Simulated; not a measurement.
input.yaml

```yaml
crystal:
  lattice:
    - [3.9487904847, 0.0, 0.0]
    - [0.0, 3.9487904847, 0.0]
    - [0.0, 0.0, 3.9487904847]
  atoms:
    - { symbol: Be, position: [0.0, 0.0, 0.0] }
    - { symbol: Mo, position: [0.5, 0.0, 0.5] }
    - { symbol: Mo, position: [0.0, 0.5, 0.5] }
    - { symbol: Mo, position: [0.5, 0.5, 0.0] }
basis:
  ecutwfc: 420
kpoints:
  mp_grid: { grid: [10, 10, 10] }
hamiltonian:
  xc: pbesol
scf:
  occupations: { method: gaussian, width: 0.1 }
output:
  forces: true
  stress: true
  eigenvalues: true
```

Command:
```bash
dft run input.yaml --threads 1 --pin off --max-ram 1331MiB --backend cpu --events-out ev --progress --plain --runs-dir out
```

These are results of DFT PBEsol, scalar-relativistic, plane waves, PAW, not measurements.

Part of what the program printed, abridged (final results; tables in files aren't shown):

```
SCF 1 converged in 6 iterations: F = -14781.648993 eV  dr2 = 4.44e-9
SCF converged after 6 iterations
Free energy (F): -14781.648993 eV
Harris-Foulkes:  -14781.648993 eV  (|F-HF|=1.48e-9)
Internal energy: -14781.635792 eV  (E = F + TS)
E sigma→0 (E₀):  -14781.642392 eV
Entropy (-TS):   -0.013201 eV (-3.300 meV/atom)
Fermi energy:    16.492716 eV
--- Per-component energies (eV) ---
  E_band       = -320.424454
  E_kinetic    = 1332.829076
  E_local      = -3070.980926  (includes V_loc(G=0)·N_el)
  E_nonlocal   = 438.501052
  E_hartree    = 1057.695311
  E_xc         = -562.087081
  E_vxc        = -699.975903  (∫ρ·V_xc dr)
  E_paw        = -9488.196484  (= ΣΔE_a)
  E_vpaw       = -436.188359  (= ΣTr[D̂ρ^β])
  E_aug_tail   = 0.000104  (compensation charges beyond the density's cutoff)
  E_ewald      = -4490.034273
  E_core_change = 0.637429  (= ΣΔE_core)
  E_smearing   = -0.013201  (= −TS)
--- Forces (eV/Å), atoms counted from 1 ---
  atom   1  Be     0.00000000     0.00000000     0.00000000
  atom   2  Mo     0.00000000     0.00000000     0.00000000
  atom   3  Mo     0.00000000     0.00000000     0.00000000
  atom   4  Mo     0.00000000     0.00000000     0.00000000
--- Stress (GPa, compression-positive) ---
      -20.306517       0.000000       0.000000
        0.000000     -20.306517       0.000000
        0.000000       0.000000     -20.306517
  P = ⅓ Tr σ = -20.3065 GPa (-203.065 kbar)
--- Band table (eV; the first three rows and the last of 56) ---
  k-point 0: bands = ["-44.4799", "-44.2203", "-44.2203", "-18.9301", "-18.9301", "-18.9301", "-18.3174", "-18.3174", "-18.3174", "-17.9654", "-17.9654", "-17.9654", "9.1547", "10.8813", "12.8890", "12.8890", "12.8890", "13.0316", "13.0316", "17.3052", "17.3052", "17.3052", "18.0897", "18.0897", "18.0897", "19.0971", "19.0971"]
  k-point 1: bands = ["-44.4743", "-44.2260", "-44.2202", "-18.9168", "-18.9168", "-18.9095", "-18.3220", "-18.3220", "-18.3195", "-17.9921", "-17.9754", "-17.9754", "9.2750", "10.9850", "12.9290", "12.9608", "12.9608", "12.9992", "13.1542", "16.8930", "16.8930", "17.2142", "17.8590", "18.4795", "18.4795", "18.9601", "19.1019"]
  k-point 2: bands = ["-44.4583", "-44.2422", "-44.2200", "-18.8797", "-18.8797", "-18.8491", "-18.3367", "-18.3367", "-18.3250", "-18.0686", "-18.0017", "-18.0017", "9.6230", "11.2799", "12.8841", "13.0406", "13.1631", "13.1631", "13.5079", "16.3494", "16.3494", "16.9732", "17.3327", "18.5046", "18.6668", "18.6668", "19.0964"]
  k-point 55: bands = ["-44.3051", "-44.3051", "-44.3051", "-19.2723", "-18.8422", "-18.8422", "-18.8422", "-17.9977", "-17.9977", "-17.9920", "-17.9920", "-17.9920", "10.8366", "12.5765", "12.5765", "12.5765", "15.3734", "15.3734", "15.3734", "16.0466", "16.0466", "16.0466", "17.0773", "17.0773", "17.0773", "18.0588", "18.1535"]
```

The run converged.

Time and hardware: the PBEsol single point behind this (4 atoms in its input) took 7.5 s of wall time on one thread (processor not recorded). The program was a development build.
